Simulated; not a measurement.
Ru:
```yaml
crystal:
  lattice:
    - [2.69050, 0.00000, 0.00000]
    - [-1.34525, 2.33004, 0.00000]
    - [0.00000, 0.00000, 4.25101]
  atoms:
    - { symbol: Ru, position: [0.66667, 0.33333, 0.75000] }
    - { symbol: Ru, position: [0.33333, 0.66667, 0.25000] }
```

Relaxed with PBEsol. Special points in fractions of this cell's reciprocal vectors: Γ (0.000, 0.000, 0.000); M (0.500, 0.000, 0.000); K (0.333, 0.333, 0.000); A (0.000, 0.000, 0.500); L (0.500, 0.000, 0.500); H (0.333, 0.333, 0.500).

Task: List the band energies nearest the Fermi level at these points for PBEsol in a plane-wave PAW code.

Result: In eV from the Fermi level; about four levels below and three above (degenerate sets whole), none deeper than 8.9 eV; … stands for higher levels left out; points with the same levels are listed once.

```tsv
k	below	above
Γ	-2.00 -2.00 -1.46 -1.46	1.21 1.21 …
M	-3.15 -2.15 -1.89 -1.58	1.45 1.89 1.98
K	-3.92 -2.95 -2.95 -1.13	1.03 1.03 1.49
A	-2.88 -2.88 -2.88 -2.88 -2.81 -2.81	…
L	-4.69 -4.69 -1.12 -1.12	0.42 0.42 1.72 1.72
H	-2.82 -2.82 -1.25 -1.25	1.25 1.25 …
```

Space group P6_3/mmc (hcp (Mg type)). The PBEsol relaxation kept the symmetry of its start; of distortions, only those at the zone centre were tested. No spin polarisation was allowed. Scalar-relativistic: spin–orbit coupling is off unless named, which matters more the heavier the elements.

Potentials: the earlier of the program's two PAW sets. The files were generated under PBE; for other functionals the program regenerates the frozen cores, and for LDA and PBEsol the local potential too.
